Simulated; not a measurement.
Here is the system:

GdIn:
```
CELL_PARAMETERS angstrom
      3.71902     0.00000     0.00000
      0.00000     3.71902     0.00000
      0.00000     0.00000     7.84923
ATOMIC_POSITIONS crystal
  Gd 0.00000 0.00000 0.00000
  In 0.50000 0.50000 0.25000
  Gd 0.00000 0.00000 0.50000
  In 0.50000 0.50000 0.75000
```
The run is spin-polarised.

This is the r²SCAN-relaxed structure.

**Question.** All from plane-wave PAW r²SCAN, unless another level is named. Estimate the magnetic order.

**Answer.** antiferromagnetic.

**Question.** Predict the Bader charges.

**Answer.** Gd +1.20, In -1.20 e.

Space group P4/mmm (L1₀ or tetragonal B2). The workflow started from an entry of the Crystallography Open Database (COD), which files this formula under 2 space groups. Its standing as an ambient phase is unchecked. The r²SCAN relaxation kept the symmetry of its start, as lowered by the spin order; its stability against distortions is not shown here. Magnetic state: antiferromagnetic, chosen from 4 collinear starts compared on coarse meshes (ties went to the first, and starts can fall back to one state), not a proven ground state. The 4f shell is in the valence, and the state reached may lie above the lowest one. Other orbital occupations within this spin state were not tried. No Hubbard U is applied. Spin–orbit coupling is left out wherever it is not named.

Potentials: the later of the program's two PAW sets.
